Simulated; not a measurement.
MoS2 with Si replacing Mo, one structure, two calculations

Cell: a supercell of MoS2 (space group P6_3/mmc) built from an entry of the Crystallography Open Database (COD), with the ions relaxed around the defect (PBE).

Space group P-6m2 (No. 187); a = 6.3380, c = 12.3240 Å, γ = 120.00°.

| site | Wyckoff | site symmetry | x | y | z |
| --- | --- | --- | --- | --- | --- |
| Si | 1a | -6m2 | 0.0000 | 0.0000 | 0.0000 |
| Mo2 | 3j | mm2 | 0.9951 | 0.4976 | 0.0000 |
| Mo5 | 3k | mm2 | 0.1667 | 0.8333 | 0.5000 |
| Mo8 | 1f | -6m2 | 0.6667 | 0.3333 | 0.5000 |
| S9 | 2g | 3m. | 0.0000 | 0.0000 | 0.3734 |
| S10 | 6n | .m. | 0.0002 | 0.5001 | 0.3732 |
| S13 | 6n | .m. | 0.1625 | 0.8375 | 0.8779 |
| S16 | 2i | 3m. | 0.6667 | 0.3333 | 0.8718 |

One atom of each set is listed.

First run. Level of theory: DFT, PBE, plane waves and PAW, scalar-relativistic, 420 eV cutoff, Γ-centred 4×4×2 k-points, Fermi–Dirac smearing 0.01 eV.

| site | V_zz (10²¹ V/m²) | η |
| --- | --- | --- |
| Si | -2.20 | 0.00 |
| Mo2 | -11.43 | 0.51 |
| Mo5 | -7.47 | 0.00 |
| Mo8 | -7.33 | 0.00 |
| S9 | -5.32 | 0.00 |
| S10 | -5.16 | 0.01 |
| S13 | -4.38 | 0.02 |
| S16 | -5.91 | 0.00 |

Second run. The same atoms and settings, except that the functional is r2SCAN and the cutoff is 500 eV.

(1) Given the first result, estimate the second.

## Answers

(1) 

```json
{"site": "Si", "V_zz": "-2.18", "η": "0.00", "change of V_zz": "+0.02"}
{"site": "Mo2", "V_zz": "-12.09", "η": "0.42", "change of V_zz": "-0.66"}
{"site": "Mo5", "V_zz": "-7.53", "η": "0.00", "change of V_zz": "-0.06"}
{"site": "Mo8", "V_zz": "-7.42", "η": "0.00", "change of V_zz": "-0.09"}
{"site": "S9", "V_zz": "-5.38", "η": "0.00", "change of V_zz": "-0.06"}
{"site": "S10", "V_zz": "-5.24", "η": "0.01", "change of V_zz": "-0.08"}
{"site": "S13", "V_zz": "-4.41", "η": "0.02", "change of V_zz": "-0.03"}
{"site": "S16", "V_zz": "-5.95", "η": "0.00", "change of V_zz": "-0.04"}
```

The largest change of V_zz is on Mo2, from -11.43 to -12.09. In per cent, |V_zz| changes by -1 on Si, +1 to +6 on Mo, +1 on S (all sites that start above 2).

The run isn't spin-polarised, and a state with spin may lie lower. The defect repeats with the cell of 24 atoms, so it feels its images: sites between two images don't show the values beside a lone defect, and zeros or small values of η there can come from the images' arrangement. Mo and S carry a gradient in the pure host already, so the values there aren't the defect's effect alone. The relaxation keeps the site symmetry -6m2 of the start, so the impurity can't leave its site; a distortion that would localise the partly filled state isn't explored. The defect cell has no gap above 0.1 eV on its mesh, so the values can hang on the smearing and the k-mesh. Without spin–orbit coupling (the program notes it for Mo) the gradients can shift by some per cent, and by up to a factor of two, as the program warns.

Cost: of two timed runs behind this (inputs of 24 atoms), the shorter took 2.3 min of wall time and the longer 2.7 min, on one thread of Arm Neoverse V1. Launch command: `dft run input.yaml --threads 1 --pin off --max-ram 3072MiB --backend cpu --events-out ev --progress --plain --runs-dir out`. The machines were shared, and the program was a development build.
